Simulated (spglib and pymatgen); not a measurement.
```
CsH
1.0
    3.81841     0.00000     0.00000
    0.00000     3.81841     0.00000
    0.00000     0.00000     3.81841
Cs H
1 1
Cartesian
  0.00000   0.00000   0.00000
  1.90921   1.90921   1.90921
```

Question: Compute the reciprocal basis b1, b2, b3 (a_i·b_j = 2π δ_ij).

Answer: rows in 1/Å:
```
1.6455  0.0000  0.0000
0.0000  1.6455  0.0000
0.0000  0.0000  1.6455
```

Zone volume 4.455 Å⁻³.

Question: Reduce the Γ-centred 6×6×6 Monkhorst–Pack mesh by symmetry and time reversal: how many points are left?

Answer: 20 of 216.

Question: Which high-symmetry points and path would a band plot use?

Answer: One answer among several that fit: the path of Hinuma et al. (seekpath, lattice type cP2): Γ–X, X–M, M–Γ, Γ–R, R–X, R–M.

```csv
point,k1,k2,k3
Γ,0.0000,0.0000,0.0000
X,0.0000,0.5000,0.0000
M,0.5000,0.5000,0.0000
R,0.5000,0.5000,0.5000
```

The structure is the DFT-relaxed one (GGA, GGA+U or r2SCAN) of Materials Project entry mp-632319. Worked out with spglib and pymatgen to 0.01 Å.
